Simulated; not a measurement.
How far is this BaCaBr4 from the hull?

Level of theory: DFT PBE, scalar-relativistic, plane waves, PAW. Settings: cutoff 420 eV, Γ-centred meshes spaced at most about 0.3 Å⁻¹ (2π included), Gaussian smearing. No spin polarisation.

The zero of energy is the elements' standard structures at the same level; no fitted shifts are applied. The references include crystalline Br.

These are static total energies at zero pressure. The reference form of Br is held partly by dispersion forces, which this level lacks.

The competitors are the elements and 7 reference phases of this chemical system (from databases or known types: Ba3Ca, BaBr2, BaBr3, BaCa, BaCa3, CaBr, CaBr2), relaxed at the same level; other known phases may be missing.

The candidate was reached from: a relaxed cell, shaken at random and relaxed again.

```cif
data_structure
_symmetry_space_group_name_H-M 'P-1'
_symmetry_Int_Tables_number 2
_cell_length_a 5.0518
_cell_length_b 7.7463
_cell_length_c 12.7736
_cell_angle_alpha 73.245
_cell_angle_beta 89.872
_cell_angle_gamma 85.252
_cell_volume 476.88
loop_
_atom_site_label
_atom_site_type_symbol
_atom_site_symmetry_multiplicity
_atom_site_Wyckoff_symbol
_atom_site_fract_x
_atom_site_fract_y
_atom_site_fract_z
_atom_site_occupancy
Ba1 Ba 1 a 0.00000 0.00000 0.00000 1
Ba2 Ba 1 g 0.00000 0.50000 0.50000 1
Ca1 Ca 2 i 0.54846 0.60874 0.80103 1
Br1 Br 2 i 0.94886 0.33567 0.76107 1
Br2 Br 2 i 0.98185 0.18739 0.21141 1
Br3 Br 2 i 0.53596 0.72314 0.01306 1
Br4 Br 2 i 0.52556 0.28507 0.43527 1
```

The lowest competing mixture at this composition:

| phase | space group | source | share of atoms | ΔE_f (eV/atom) |
| --- | --- | --- | --- | --- |
| BaBr2 | Pnma (No. 62) | COD | 0.5000 | -2.246 |
| CaBr2 | Pnnm (No. 58) | COD | 0.5000 | -2.049 |

Question: What are the hull's energy here, the candidate's formation energy and its margin?

Answer: The hull lies at -2.147 eV/atom, the weighted sum of the last column. The candidate has -2.102 eV/atom, which is 45 meV/atom above it (46 meV/atom from unrounded values). The candidate matches no cell in the subsets of the Crystallography Open Database and the Materials Project at hand. That margin is within the range where metastable phases are often made. Whether it is a true minimum wasn't tested by phonons.
